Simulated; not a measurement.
# RaFe3 (AuCu3-type structure)

Method: PBE, scalar-relativistic; collinear spin; PAW, 600 eV, Γ-centred 8×8×8 mesh, 0.05 eV Gaussian smearing; PAW files: the program's generated set soft_2.

```
Ra Fe
1.0
     4.35624    0.00000    0.00000
     0.00000    4.35624    0.00000
     0.00000    0.00000    4.35624
Ra Fe
1 3
Direct
  0.00000 0.00000 0.00000
  0.00000 0.50000 0.50000
  0.50000 0.50000 0.00000
  0.50000 0.00000 0.50000
```

This is a trial structure made by placing the elements on a prototype's sites, so it needn't be the stable form.

Magnetic state: ferromagnetic, site spin moments Fe 2.68 μB.

At this volume the pressure is -4.3 GPa, so the search was stopped short, and this level's equilibrium lies at a smaller volume.

The cell has space group Pm-3m (read at 0.01 Å). In it the stress is -4.32, -4.32, -4.32, 0.00, 0.00, 0.00 GPa and the largest force component 0.000 eV/Å. Each change below starts from this cell, without further relaxation. Stress is in GPa, positive in compression, in the order xx, yy, zz, yz, xz, xy; energies are counted from the cell above and are free energies with the smearing's entropy, which match forces and stress in a metal.

Question: What happens when atom 4 (Fe) is moved by 0.05 Å along z?

Answer: The energy changes by 2.2 meV per cell, and the force on it along the shift is -0.087 eV/Å (−F/u = 1.74 eV/Å²). Stress: -4.32, -4.31, -4.33, 0.00, 0.00, 0.00.
| atom | Fx (eV/Å) | Fy | Fz |
| --- | --- | --- | --- |
| Ra1 | 0.000 | 0.000 | 0.147 |
| Fe2 | 0.000 | 0.000 | -0.026 |
| Fe3 | 0.000 | 0.000 | -0.034 |
| Fe4 | 0.000 | 0.000 | -0.087 |
In a harmonic crystal the energy would rise by −½F·u = ½ × 1.74 × 0.05² eV = 2.2 meV, which matches.

Question: What happens when atom 1 (Ra) is moved by 0.12 Å along x?

Answer: The energy changes by 36.5 meV per cell, and the force on it along the shift is -0.605 eV/Å (−F/u = 5.04 eV/Å²). Stress: -4.51, -4.22, -4.22, 0.00, 0.00, 0.00.
| atom | Fx (eV/Å) | Fy | Fz |
| --- | --- | --- | --- |
| Ra1 | -0.605 | 0.000 | 0.000 |
| Fe2 | -0.095 | 0.000 | 0.000 |
| Fe3 | 0.350 | 0.000 | 0.000 |
| Fe4 | 0.350 | 0.000 | 0.000 |
In a harmonic crystal the energy would rise by −½F·u = ½ × 5.04 × 0.12² eV = 36.3 meV, which matches.

Question: What stress follows from an engineering strain of 1 % in yz, atoms carried along?

Answer: -4.32, -4.32, -4.32, -0.07, 0.00, 0.00 GPa; the energy changes by 0.1 meV per cell. So small a shear stiffness is near an instability, and in a metal within what the mesh can shift.
The change of the stress over the strain gives a clamped-atom stiffness of about 6.9 GPa for this component.

Question: What stress follows from an engineering strain of -1 % in xy, atoms carried along?

Answer: -4.32, -4.32, -4.32, 0.00, 0.00, 0.07 GPa; the energy changes by 0.1 meV per cell. So small a shear stiffness is near an instability, and in a metal within what the mesh can shift.
The change of the stress over the strain gives a clamped-atom stiffness of about 6.9 GPa for this component.

No spin–orbit coupling, a notable omission for heavy elements. The run wasn't fully tested for a lower electronic state. Site moments are of spin, integrated over atomic spheres. The moments were started parallel, and the real magnetic order may be another.

Timing: 5 timed runs behind this (inputs of 4 atoms) took 27 to 39 s of wall time each (median 28 s), on 2 threads (processor not recorded). The program was a development build.
